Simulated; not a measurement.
ScSiO:
Space group P4/nmm, origin choice 1 (No. 129); a = b = 3.2635 Å, c = 7.5404 Å, α = β = γ = 90.00°

```tsv
atom	site	symmetry	x	y	z
Sc	2c	4mm	0.5000	0.0000	0.3337
Si	2a	-4m2	0.0000	0.0000	0.0000
O	2c	4mm	0.0000	0.5000	0.3889
```

Relaxed at zero pressure with plane-wave PAW PBE.

**Question.** The volume is raised by 9 % and shape and atoms relax at that volume. What pressure results, and how do the axes share the change?

**Answer.** -8.8 GPa; a 2.6 %, b 2.6 %, c 3.5 %; the energy rises by 36 meV/atom.

**Question.** Give the new structure.

**Answer.** 
Space group P4/nmm, origin choice 1 (No. 129); a = 3.3493 Å, b = 3.3493 Å, c = 7.8033 Å, α = 90.00°, β = 90.00°, γ = 90.00°

```csv
atom,site,symmetry,x,y,z
Sc,2c,4mm,0.5000,0.0000,0.3388
Si,2a,-4m2,0.0000,0.0000,0.0000
O,2c,4mm,0.0000,0.5000,0.3936
```

The phase is kept; no other phase was compared at this pressure.

The start of the workflow was typed in or built on a structure type; neither database checked (COD, Materials Project) lists it. Whether it is the stable phase at ambient conditions was not checked. The PBE relaxation kept the symmetry of its start; its stability against distortions is not shown here. No spin polarisation was allowed.

Potentials: the earlier of the program's two PAW sets.
